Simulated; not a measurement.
CdO:
```yaml
crystal:
  lattice:
    - [0.00000, 2.35293, 2.35293]
    - [2.35293, 0.00000, 2.35293]
    - [2.35293, 2.35293, 0.00000]
  atoms:
    - { symbol: Cd, position: [0.00000, 0.00000, 0.00000] }
    - { symbol: O, position: [0.50000, 0.50000, 0.50000] }
```

Relaxed with r²SCAN. Special points in fractions of this cell's reciprocal vectors: Γ (0.000, 0.000, 0.000); X (0.500, 0.000, 0.500); U (0.625, 0.250, 0.625); K (0.375, 0.375, 0.750); L (0.500, 0.500, 0.500); W (0.500, 0.250, 0.750).

List the band energies nearest the valence-band maximum at these points for r²SCAN in a plane-wave PAW code.

In eV from the valence-band maximum; about four levels below and three above (degenerate sets whole), none deeper than 8.9 eV; … stands for higher levels left out; points with the same levels are listed once.

| k | below | above |
|---|---|---|
| Γ | -6.58 -6.58 -1.36 -1.36 -1.36 | … |
| X | -5.91 -4.27 -2.31 -2.31 | … |
| U | -6.20 -3.39 -2.85 -1.26 | … |
| L | -6.37 -6.37 -3.82 0.00 0.00 | … |
| W | -6.01 -2.99 -2.99 -1.82 | … |

Space group Fm-3m (rock salt). Symmetry was held in the r²SCAN relaxation; of distortions, only those at the zone centre were tested. Spin–orbit coupling is left out wherever it is not named.

Potentials: the later of the program's two PAW sets.
